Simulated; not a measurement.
Values for one crystal, relaxed and computed with an electronic-structure code at the PBE level (PAW); other levels are named.

| Item | Result |
|---|---|
| Volume per atom | 14.49 Å³ |
| Band gap | 3.15 eV (indirect) |
| Valence-band maximum | at Γ |
| Formation energy from the elements (no fitted shifts) | -1072 meV/atom |
| Bulk modulus (Birch–Murnaghan fit) | 92.9 GPa |
| Smallest direct gap on the standard path | 5.61 eV |
| Hole effective mass, band 3 of 3 at the edge | 0.34 along [100], 0.22 along [110], 0.20 along [111] (mₑ) |

Question: Pick the material that matches.
A) K2S, anti-fluorite
B) BaS, rock salt
C) BeS, zinc blende
D) MnS, nearly rock salt

Answer: C, BeS, zinc blende

Space group F-43m (zinc blende). The cell was relaxed with PBE under the symmetry of its start. The references are the lowest solids computed at this level, not always the standard phases.

Potentials: the later of the program's two PAW sets.
